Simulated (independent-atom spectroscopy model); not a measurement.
Model calculation of the angle-resolved photoelectron peak ratio of a uniform film on a substrate, with effective attenuation lengths from TPP-2M inelastic mean free paths (nominal band gaps) corrected for elastic scattering by the single-scattering albedo, Dirac-Hartree-Slater cross sections, magic-angle geometry in the dipole approximation. Angles are from the surface normal. Film Ru (11.83 g/cm³) on SiO₂ (2.2 g/cm³), photon energy 1253.6 eV, peaks Ru 3d5/2 (film) and O 1s (substrate).

Attenuation lengths: 1.07 nm for the film peak in the film, 0.842 nm for the substrate peak in the film and 2.05 nm in the substrate.

Question: The model is R = R∞·[1 − exp(−d/(L_f cos θ))]/exp(−d/(L_s cos θ)), with L_f and L_s the lengths of the film and substrate peaks in the film, and R∞ = 2.164 the ratio of the two bulk signals. How thick is the film?

| emission angle (°) | film/substrate ratio |
| --- | --- |
| 0 | 14.9 |
| 10 | 15.5 |
| 20 | 17.5 |
| 30 | 21.9 |
| 40 | 31.3 |
| 45 | 40.4 |
| 50 | 55.8 |
| 55 | 85.2 |

Answer: d = 1.8 nm. At normal emission 1 − exp(−d/L_f) = 0.813 and exp(−d/L_s) = 0.118, which gives R ≈ 14.9.
